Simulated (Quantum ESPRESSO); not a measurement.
K2NaScF6, space group Fm-3m (No. 225):

```yaml
crystal:
  lattice:
    - [0.00000, 4.30485, 4.30485]
    - [4.30485, 0.00000, 4.30485]
    - [4.30485, 4.30485, 0.00000]
  atoms:
    - { symbol: K, position: [0.25000, 0.25000, 0.25000] }
    - { symbol: K, position: [0.75000, 0.75000, 0.75000] }
    - { symbol: Na, position: [0.50000, 0.50000, 0.50000] }
    - { symbol: Sc, position: [0.00000, 0.00000, 0.00000] }
    - { symbol: F, position: [0.23583, 0.23583, 0.76417] }
    - { symbol: F, position: [0.76417, 0.76417, 0.23583] }
    - { symbol: F, position: [0.76417, 0.23583, 0.23583] }
    - { symbol: F, position: [0.23583, 0.76417, 0.76417] }
    - { symbol: F, position: [0.23583, 0.76417, 0.23583] }
    - { symbol: F, position: [0.76417, 0.23583, 0.76417] }
```
The cell comes from the Materials Project (a computed structure). It is K2NaScF6 in Fm-3m; whether this form has been observed was not checked. Stability against distortions was not tested. The run has no spin polarisation.

| site | Wyckoff letter | site symmetry |
|---|---|---|
| K | c | -43m |
| Na | b | m-3m |
| Sc | a | m-3m |
| F | e | 4mm |

Cores are frozen. Against all-electron runs on small test molecules, this scheme's |Vzz| missed by −6 to +4 % (−29 % in KF) on F.

Task: Where does symmetry force the field gradient to vanish or to be axial, and what does PBE PAW (JTH datasets; density from pw.x of a modified build of Quantum ESPRESSO, gradients reconstructed from it by a script) give?

Result: 
| site | by symmetry | Vzz (a.u.) | η_Q |
|---|---|---|---|
| K | vanishes (cubic site) | 0 | – |
| Na | vanishes (cubic site) | 0 | – |
| Sc | vanishes (cubic site) | 0 | – |
| F | axial, η = 0 (an axis of order 3 or more) | 0.207 | 0.00 |
